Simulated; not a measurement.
A run. Input:

Input:
```yaml
crystal:
  lattice:
    - [3.8798, 0.0, 0.0]
    - [0.0, 3.8798, 0.0]
    - [0.0, 0.0, 4.2861]
  atoms:
    - { symbol: Ga, position: [0.5, 0.5, 0.58251] }
    - { symbol: Cd, position: [0.0, 0.0, 0.12359] }
    - { symbol: O, position: [0.0, 0.5, 0.49416] }
    - { symbol: O, position: [0.5, 0.0, 0.49416] }
    - { symbol: O, position: [0.5, 0.5, 0.99578] }
kpoints:
  mp_grid: { grid: [6, 6, 6] }
hamiltonian:
  xc: r2scan
  dispersion: d4
  pseudopotentials: { kind: paw }
scf:
  occupations: { method: gaussian, width: 0.05 }
relax:
  f_tol: 0.02
  max_steps: 150
  cell: {}
output: { eigenvalues: true }
```

Output (shortened):

```
Pseudopotential: Ga, paw, valence charge 13
Pseudopotential: Cd, paw, valence charge 20
Pseudopotential: O, paw, valence charge 6
Functional definition: r2SCAN
Crystal: 5 atoms, lattice volume = 64.518 Å³
Basis set: ecut = 500 eV, 1639 PW (Γ), exchange–correlation on 120×120×128 points (64 copies of the dense FFT grid, shifted against one another)
Bands: 31, of which v1, the nominal top of the filled ones, is band 26 counted from 1 (25 counted from 0)
Symmetry: 8 space group operations
Space group: P4mm (ITA 99), of the structure as read, at distance tolerance 4.0e-5 Å
k-points: 40 of 216 (time reversal used)
SCF 1 converged in 9 iterations: F = -13762.009531 eV  dr2 = 3.17e-8
relax step   1: F+E_penalty+E_count = -13762.00953128 eV  Δ(F+E_penalty+E_count) = +0.000e0 eV  max|allowed force component| = 2.031e0 eV/Å  Δτ_max = 0.0000 Å  P = -11.638 GPa  Ω = 64.518 Å³  (9 SCF iters, dr2 threshold 1.00e-7 eV, accepted)
Crystal: 5 atoms, lattice volume = 57.683 Å³
Basis set: ecut = 500 eV, 1455 PW (Γ), exchange–correlation on 120×120×128 points (64 copies of the dense FFT grid, shifted against one another)
SCF 2 converged in 10 iterations: F = -13762.449928 eV  dr2 = 3.46e-7
relax step   2: F+E_penalty+E_count = -13762.44992771 eV  Δ(F+E_penalty+E_count) = -4.404e-1 eV  max|allowed force component| = 1.402e0 eV/Å  Δτ_max = 0.1077 Å  P = +1.045 GPa  Ω = 57.683 Å³  energy of the carried Pulay correction = +4.814e-3 eV  (10 SCF …
Crystal: 5 atoms, lattice volume = 58.628 Å³
Basis set: ecut = 500 eV, 1487 PW (Γ), exchange–correlation on 120×120×128 points (64 copies of the dense FFT grid, shifted against one another)
SCF 3 converged in 8 iterations: F = -13762.501864 eV  dr2 = 1.62e-7
relax step   3: F+E_penalty+E_count = -13762.50186429 eV  Δ(F+E_penalty+E_count) = -5.194e-2 eV  max|allowed force component| = 4.068e-1 eV/Å  Δτ_max = 0.0723 Å  P = +0.663 GPa  Ω = 58.628 Å³  energy of the carried Pulay correction = +4.116e-3 eV  (8 SCF …
Crystal: 5 atoms, lattice volume = 58.972 Å³
Basis set: ecut = 500 eV, 1503 PW (Γ), exchange–correlation on 120×120×128 points (64 copies of the dense FFT grid, shifted against one another)
the search or the solves at the SCF's close seem to have found levels that the self-consistency loop had missed (the run counts 1) …
SCF 4 converged in 7 iterations: F = -13762.516713 eV  dr2 = 4.97e-7
relax step   4: F+E_penalty+E_count = -13762.51671312 eV  Δ(F+E_penalty+E_count) = -1.485e-2 eV  max|allowed force component| = 8.100e-2 eV/Å  Δτ_max = 0.0146 Å  P = -0.601 GPa  Ω = 58.972 Å³  energy of the carried Pulay correction = +3.866e-3 eV  (7 SCF …
Crystal: 5 atoms, lattice volume = 58.813 Å³
Basis set: ecut = 500 eV, 1495 PW (Γ), exchange–correlation on 120×120×128 points (64 copies of the dense FFT grid, shifted against one another)
SCF 5 converged in 8 iterations: F = -13762.529619 eV  dr2 = 8.56e-8
relax step   5: F+E_penalty+E_count = -13762.52961878 eV  Δ(F+E_penalty+E_count) = -1.291e-2 eV  max|allowed force component| = 4.335e-1 eV/Å  Δτ_max = 0.0202 Å  P = -0.293 GPa  Ω = 58.813 Å³  energy of the carried Pulay correction = +3.981e-3 eV  (8 SCF …
Crystal: 5 atoms, lattice volume = 58.755 Å³
Basis set: ecut = 500 eV, 1505 PW (Γ), exchange–correlation on 120×120×128 points (64 copies of the dense FFT grid, shifted against one another)
SCF 6 converged in 8 iterations: F = -13762.555435 eV  dr2 = 4.22e-7
relax step   6: F+E_penalty+E_count = -13762.55543535 eV  Δ(F+E_penalty+E_count) = -2.582e-2 eV  max|allowed force component| = 8.731e-1 eV/Å  Δτ_max = 0.0255 Å  P = +0.330 GPa  Ω = 58.755 Å³  energy of the carried Pulay correction = +4.024e-3 eV  (8 SCF …
Crystal: 5 atoms, lattice volume = 59.073 Å³
Basis set: ecut = 500 eV, 1513 PW (Γ), exchange–correlation on 120×120×128 points (64 copies of the dense FFT grid, shifted against one another)
SCF 7 converged in 9 iterations: F = -13762.635182 eV  dr2 = 3.40e-7
relax step   7: F+E_penalty+E_count = -13762.63518171 eV  Δ(F+E_penalty+E_count) = -7.975e-2 eV  max|allowed force component| = 1.415e0 eV/Å  Δτ_max = 0.0488 Å  P = +1.272 GPa  Ω = 59.073 Å³  energy of the carried Pulay correction = +3.792e-3 eV  (9 SCF …
Crystal: 5 atoms, lattice volume = 59.153 Å³
SCF 8 converged in 10 iterations: F = -13762.707223 eV  dr2 = 2.96e-7
relax step   8: F+E_penalty+E_count = -13762.70722311 eV  Δ(F+E_penalty+E_count) = -7.204e-2 eV  max|allowed force component| = 1.664e0 eV/Å  Δτ_max = 0.0451 Å  P = +1.630 GPa  Ω = 59.153 Å³  energy of the carried Pulay correction = +3.733e-3 eV  (10 SCF …
Crystal: 5 atoms, lattice volume = 59.765 Å³
Basis set: ecut = 500 eV, 1499 PW (Γ), exchange–correlation on 120×120×128 points (64 copies of the dense FFT grid, shifted against one another)
SCF 9 converged in 8 iterations: F = -13762.830536 eV  dr2 = 1.19e-7
relax step   9: F+E_penalty+E_count = -13762.83053632 eV  Δ(F+E_penalty+E_count) = -1.233e-1 eV  max|allowed force component| = 5.510e-1 eV/Å  Δτ_max = 0.0932 Å  P = -0.584 GPa  Ω = 59.765 Å³  energy of the carried Pulay correction = +3.291e-3 eV  (8 SCF …
Crystal: 5 atoms, lattice volume = 61.274 Å³
Basis set: ecut = 500 eV, 1561 PW (Γ), exchange–correlation on 120×120×128 points (64 copies of the dense FFT grid, shifted against one another)
SCF 10 converged in 8 iterations: F = -13762.662650 eV  dr2 = 3.45e-7
relax step  10: F+E_penalty+E_count = -13762.66264952 eV  Δ(F+E_penalty+E_count) = +1.679e-1 eV  max|allowed force component| = 1.936e0 eV/Å  Δτ_max = 0.1466 Å  P = -0.732 GPa  Ω = 61.274 Å³  energy of the carried Pulay correction = +2.220e-3 eV  (8 SCF …
Crystal: 5 atoms, lattice volume = 60.383 Å³
Basis set: ecut = 500 eV, 1547 PW (Γ), exchange–correlation on 120×120×128 points (64 copies of the dense FFT grid, shifted against one another)
SCF 11 converged in 13 iterations: F = -13762.853406 eV  dr2 = 4.50e-12
relax step  11: F+E_penalty+E_count = -13762.85340617 eV  Δ(F+E_penalty+E_count) = -2.287e-2 eV  max|allowed force component| = 2.345e-1 eV/Å  Δτ_max = 0.0952 Å  P = +0.142 GPa  Ω = 60.383 Å³  energy of the carried Pulay correction = +2.849e-3 eV  (13 SCF iters, accepted)
Crystal: 5 atoms, lattice volume = 60.056 Å³
Basis set: ecut = 500 eV, 1507 PW (Γ), exchange–correlation on 120×120×128 points (64 copies of the dense FFT grid, shifted against one another)
SCF 12 converged in 8 iterations: F = -13762.853839 eV  dr2 = 8.89e-8
relax step  12: F+E_penalty+E_count = -13762.85383914 eV  Δ(F+E_penalty+E_count) = -4.330e-4 eV  max|allowed force component| = 1.687e-1 eV/Å  Δτ_max = 0.0336 Å  P = -0.437 GPa  Ω = 60.056 Å³  energy of the carried Pulay correction = +3.083e-3 eV  (8 SCF …
Crystal: 5 atoms, lattice volume = 60.028 Å³
SCF 13 converged in 6 iterations: F = -13762.861016 eV  dr2 = 3.64e-7
relax step  13: F+E_penalty+E_count = -13762.86101597 eV  Δ(F+E_penalty+E_count) = -7.177e-3 eV  max|allowed force component| = 1.047e-2 eV/Å  Δτ_max = 0.0149 Å  P = +0.030 GPa  Ω = 60.028 Å³  energy of the carried Pulay correction = +3.103e-3 eV  (6 SCF …
Crystal: 5 atoms, lattice volume = 60.039 Å³
SCF 14 converged in 5 iterations: F = -13762.861022 eV  dr2 = 3.34e-8
relax step  14: F+E_penalty+E_count = -13762.86102247 eV  Δ(F+E_penalty+E_count) = -6.507e-6 eV  max|allowed force component| = 1.104e-3 eV/Å  Δτ_max = 0.0008 Å  P = -0.015 GPa  Ω = 60.039 Å³  energy of the carried Pulay correction = +3.095e-3 eV  (5 SCF …
Crystal: 5 atoms, lattice volume = 60.039 Å³
Basis set: ecut = 500 eV, 1507 PW (Γ), exchange–correlation on 108×108×160 points (64 copies of the dense FFT grid, shifted against one another)
SCF 15 converged in 9 iterations: F = -13762.870130 eV  dr2 = 9.62e-12
relax step  15: F+E_penalty+E_count = -13762.87013021 eV  Δ(F+E_penalty+E_count) = -9.108e-3 eV  max|allowed force component| = 7.161e-3 eV/Å  Δτ_max = 0.0000 Å  P = +0.301 GPa  Ω = 60.039 Å³  stress off target by 8.73e-1 GPa  SCF on the basis re-selected at …
Crystal: 5 atoms, lattice volume = 60.237 Å³
Basis set: ecut = 500 eV, 1515 PW (Γ), exchange–correlation on 108×108×160 points (64 copies of the dense FFT grid, shifted against one another)
SCF 16 converged in 5 iterations: F = -13762.870879 eV  dr2 = 4.84e-7
relax step  16: F+E_penalty+E_count = -13762.87087899 eV  Δ(F+E_penalty+E_count) = -7.488e-4 eV  max|allowed force component| = 6.143e-3 eV/Å  Δτ_max = 0.0050 Å  P = -0.034 GPa  Ω = 60.237 Å³  energy of the carried Pulay correction = -1.475e-4 eV  (5 SCF …
Crystal: 5 atoms, lattice volume = 60.209 Å³
SCF 17 converged in 5 iterations: F = -13762.870912 eV  dr2 = 3.03e-9
relax step  17: F+E_penalty+E_count = -13762.87091243 eV  Δ(F+E_penalty+E_count) = -3.344e-5 eV  max|allowed force component| = 3.493e-3 eV/Å  Δτ_max = 0.0008 Å  P = +0.024 GPa  Ω = 60.209 Å³  energy of the carried Pulay correction = -1.246e-4 eV  (5 SCF …
Crystal: 5 atoms, lattice volume = 60.209 Å³
SCF 18 converged in 5 iterations: F = -13762.871070 eV  dr2 = 4.55e-11
relax step  18: F+E_penalty+E_count = -13762.87106983 eV  Δ(F+E_penalty+E_count) = -1.574e-4 eV  max|allowed force component| = 3.378e-3 eV/Å  Δτ_max = 0.0000 Å  P = +0.023 GPa  Ω = 60.209 Å³  stress off target by 2.36e-2 GPa  SCF on the basis re-selected at …
SCF converged after 5 iterations
Stability not checked: this state was not tested for a lower state beside it, because too few of the mixer's solves of this state at the end of the SCF gave a …
Free energy (F): -13762.871070 eV
Harris-Foulkes:  -13762.871070 eV  (|F-HF|=5.64e-11)
Internal energy: -13762.864313 eV  (E = F + TS)
E sigma→0 (E₀):  -13762.867692 eV
Entropy (-TS):   -0.006757 eV (-1.351 meV/atom)
Fermi energy:    8.415643 eV
--- Per-component energies (eV) ---
  E_band       = -496.508516
  E_kinetic    = 1146.768146
  E_local      = -5899.180995  (includes V_loc(G=0)·N_el)
  E_nonlocal   = 616.312214
  E_hartree    = 2665.845006
  E_xc         = -447.439970
  E_vxc        = -617.260183  (∫ρ·V_xc dr)
  E_paw        = -6600.510845  (= ΣΔE_a)
  E_vpaw       = -1115.101253  (= ΣTr[D̂ρ^β])
  E_aug_tail   = 0.002945  (compensation charges beyond the density's cutoff)
  E_vtau       = 40.260499  (kinetic-family band-sum trace: ∫τ·v_τ [+ j·A + Jᵃ·Aᵃ] dr)
  E_ewald      = -5242.830256
  E_disp       = -0.516896  (pairwise vdW)
  E_core_change = -1.313663  (= ΣΔE_core)
  E_smearing   = -0.006757  (= −TS)
  E_closure    =  0.000000  (closes the sum)
  Σ components = -13762.871070   (vs F -13762.871070, Δ=0.00e0)
--- Forces (eV/Å), atoms counted from 1 ---
  atom   1  Ga     0.00000000     0.00000000    -0.00131203
  atom   2  Cd     0.00000000     0.00000000     0.00108895
  atom   3  O      0.00000000     0.00000000    -0.00156974
  atom   4  O      0.00000000     0.00000000    -0.00156974
  atom   5  O      0.00000000     0.00000000     0.00338240
  max |Σ_I F_I| component: 1.98e-5 eV/Å
--- Stress (GPa, compression-positive) ---
        0.023628       0.000000       0.000000
        0.000000       0.023628       0.000000
        0.000000       0.000000       0.022732
  P = ⅓ Tr σ = 0.0233 GPa (0.233 kbar)
--- Band table (eV; the first three rows and the last of 40) ---
  k-point 0: bands = ["-94.5505", "-54.7722", "-54.7146", "-54.7146", "-11.4334", "-9.0978", "-9.0441", "-4.4376", "-4.4376", "-4.1978", "-4.0236", "-3.5647", "1.5685", "1.6960", "1.7668", "1.7668", "2.2243", "3.1216", "4.2746", "4.2746", "7.6650", "7.6689", …
  k-point 1: bands = ["-94.5505", "-54.7722", "-54.7146", "-54.7146", "-11.4191", "-9.0972", "-9.0600", "-4.4378", "-4.4378", "-4.1978", "-4.0642", "-3.5657", "1.6232", "1.6910", "1.7439", "1.7439", "2.2243", "3.2628", "4.3453", "4.3453", "7.1728", "7.6777", …
  k-point 2: bands = ["-94.5505", "-54.7722", "-54.7146", "-54.7146", "-11.3899", "-9.0959", "-9.0926", "-4.4383", "-4.4383", "-4.1977", "-4.1421", "-3.5676", "1.6811", "1.7005", "1.7005", "1.7160", "2.2242", "3.6359", "4.4918", "4.4918", "6.3544", "7.5411", …
  k-point 39: bands = ["-94.5502", "-54.7715", "-54.7190", "-54.7190", "-9.9499", "-9.9499", "-8.8792", "-4.4703", "-4.3581", "-4.0423", "-3.9905", "-3.9905", "0.3658", "1.8021", "1.8422", "1.8422", "2.3249", "2.4336", "3.9660", "4.8523", "4.8523", "6.7907", …
--- Relaxed structure (16 steps of the walk, 15 accepted, 2 SCFs on fresh bases) ---
  F+E_penalty+E_count = -13762.87106983 eV   max|allowed force component| = 3.378e-3 eV/Å   (the final SCF, on the basis selected at the relaxed cell)
  cell:  # Å, volume = 60.2087 Å³
    - [3.4436011300314364, 0.0, 0.0]
    - [0.0, 3.4436011300314364, 0.0]
    - [0.0, 0.0, 5.077308729041887]
  atoms:
    - { symbol: Ga, position: [0.5, 0.5, 0.6261360191784626] }
    - { symbol: Cd, position: [0.0, 1.3177747429038154e-82, 0.14259344223509768] }
    - { symbol: O, position: [0.0, 0.5, 0.46892529022210977] }
    - { symbol: O, position: [0.5, 2.1382117680737563e-50, 0.46892529022210977] }
    - { symbol: O, position: [0.5, 0.5, 0.9836199581422196] }
```

Cost: very roughly 4 core-minutes on shared cores.

The start of the workflow was typed in or built on a structure type; neither database checked (COD, Materials Project) lists it. Whether it is the stable phase at ambient conditions was not checked. The r²SCAN+D4 relaxation kept the symmetry of its start; whether a distortion lowers the energy is not shown. The cell holds an odd number of valence electrons (51), which leaves a hole in the O 2p bands, and the run was not spin-polarised: a magnetic state, which could lie lower and change the geometry, was not tried. Scalar-relativistic: spin–orbit coupling is off unless named, which matters more the heavier the elements.

Potentials: the later of the program's two PAW sets.

The program is a plane-wave DFT code.
